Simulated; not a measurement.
NbAs in space group I4_1md (No. 109; Nb on 4a, As on 4a) is relaxed with DFT-r²SCAN with PAW potentials. What lattice parameters of the conventional cell result?

a = 3.457 Å, c = 11.764 Å.

Give the free coordinates with the occupied sites.

In one choice of origin and axes:

| atom | site | symmetry | x | y | z |
|---|---|---|---|---|---|
| Nb | 4a | 2mm. | 0.0000 | 0.0000 | 0.7496 |
| As | 4a | 2mm. | 0.0000 | 0.0000 | 0.1674 |

Is it a metal or does it have a gap at this level?

No gap at this level.

The cell was relaxed with r²SCAN under the symmetry of its start. The run is not spin-polarised. A small band overlap can be real or an error of a semilocal functional. Spin–orbit coupling is left out wherever it is not named.

Potentials: the earlier of the program's two PAW sets.
